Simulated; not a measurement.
hypothetical BiB (zinc blende)

```yaml
crystal:
  lattice:
    - [0.00000, 5.49049, 5.49049]
    - [2.74524, 2.74524, 5.49049]
    - [2.74524, 2.74524, 0.00000]
  atoms:
    - { symbol: Bi, position: [0.00000, 0.75000, 0.75000] }
    - { symbol: Bi, position: [0.50000, 0.75000, 0.75000] }
    - { symbol: B, position: [0.00000, 0.00000, 0.00000] }
    - { symbol: B, position: [0.50000, 0.00000, 0.00000] }
```

The atoms are displaced by Q × the pattern below (from a DFPT mode at X = (0.5, 0.5, 0.0), largest move 1; Q in Å), at fixed cell. It is one choice among 2 degenerate patterns. (q is in reciprocal vectors of the primitive cell; the cell shown is doubled to hold the pattern.)

```
atom       x       y      z
----  ------  ------  -----
Bi1    0.042   0.000  0.000
Bi2   -0.042   0.000  0.000
B3     0.000  -1.000  0.000
B4     0.000   1.000  0.000
```

All values below come from r2SCAN (plane waves to 500 eV, PAW, scalar-relativistic). k mesh 10×10×10 (Γ-centred), Fermi-Dirac smearing 0.05 eV. Energies are smeared free energies. BiB was placed on the zincblende prototype; in this space group it isn't among the measured cells at hand, so it is a hypothetical phase, unless it forms under other conditions. BiB was relaxed with its symmetry unable to fall. Spin-orbit coupling is left out, though Bi is heavy. The zero of ΔE is the undisplaced structure.

| Q (Å) | ΔE (meV/cell) |
|---|---|
| -0.180 | 316 |
| -0.150 | 220 |
| -0.120 | 141 |
| -0.090 | 79 |
| -0.060 | withheld |
| -0.030 | 9 |
| 0.000 | 0 |
| 0.030 | 9 |
| 0.060 | withheld |
| 0.090 | 79 |
| 0.120 | 141 |
| 0.150 | 220 |
| 0.180 | 316 |

**Question.** Fit an even polynomial form (powers 2, 4) to the given rows and predict ΔE at Q = 0.060.

**Answer.** Least squares on the 11 given rows: ΔE = (9807)·Q² + (-1606)·Q⁴, in meV/cell with Q in Å; root-mean-square residual 0.2 meV/cell. At 0.060 the fit gives 35 meV/cell; the calculation gives 35 meV/cell, the same to the digits shown. The quadratic term alone would give 35 meV/cell.

(A displaced cell: forces are minus the slopes of the energy, force constants its curvatures, and phonons follow from these.)
